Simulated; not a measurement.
A decomposition energy, worked out: InGaN2

Theory: DFT PBE, scalar-relativistic, plane waves, PAW. All cells share a 420 eV cutoff and Γ-centred k meshes spaced at most about 0.3 Å⁻¹ (about 0.25 or finer for metals, 2π included). No spin polarisation.

The zero of energy is the elements' standard structures at the same level (N₂ as a molecule); no fitted shifts are applied.

Temperature and zero-point effects are left out.

A trial structure of InGaN2 (reached from: random cell; relaxed: space group R-3m (No. 166), a = 3.526 Å, c = 17.211 Å) has a formation energy of 0.370 eV/atom. At its composition the lowest mixture among the elements and 10 reference phases computed alike (others may be missing) consists of these:

```json
{"phase": "In (solid)", "source": "element", "ΔE_f (eV/atom)": "-0.002"}
{"phase": "N2 (gas)", "source": "element", "ΔE_f (eV/atom)": "0.000"}
{"phase": "GaN (P6_3mc)", "source": "Materials Project", "ΔE_f (eV/atom)": "-0.443"}
```

The lowest database cell of In (-0.002) lies slightly below the reference, hence the non-zero entry.

Problem. Write the balanced decomposition and find its energy per atom, per formula unit and per mole of formula units.

Solution. Balancing In, Ga and N gives 2 InGaN2 → 2 In + N2 + 2 GaN. The left side holds 8 atoms, and the products take 2/8 (In), 2/8 (N2) and 4/8 (GaN) of them. The mixture therefore lies at 2/8 × (-0.002) + 2/8 × (0.000) + 4/8 × (-0.443) = -0.222 eV/atom. The reaction energy is -0.222 − (0.370) = -0.592 eV/atom. Times 4 atoms that is -2.368 eV per InGaN2, and times 96.485 it is -228 kJ per mole of InGaN2. Decomposition is downhill, so the trial structure is unstable against this mixture. Entropy of the gas would favour the products further at finite temperature.
